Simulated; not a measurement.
Here is the system:

BN:
Space group P6₃mc (No. 186); a = 2.523 Å, b = 2.523 Å, c = 4.175 Å, α = 90.00°, β = 90.00°, γ = 120.00°

```csv
atom,site,symmetry,x,y,z
B,2b,3m.,0.3333,0.6667,0.4997
N,2b,3m.,0.3333,0.6667,0.1253
```

This is the LDA-relaxed structure.

Problem. All from LDA in a plane-wave PAW code, unless another level is named. Predict the magnitude of the largest static χ(2) component.

Solution. 5.4 pm/V.

Problem. Next, the static dielectric constant ε0 (ions relaxed, cell fixed)?

Solution. 6.50 (xx = yy), 7.01 (zz).

Problem. And the Born charges (a third of the trace)?

Solution. B +1.85, N -1.85 e.

Space group P6_3mc (wurtzite). Symmetry was held in the LDA relaxation; phonons on a q-mesh show no instability.

Potentials: the later of the program's two PAW sets.
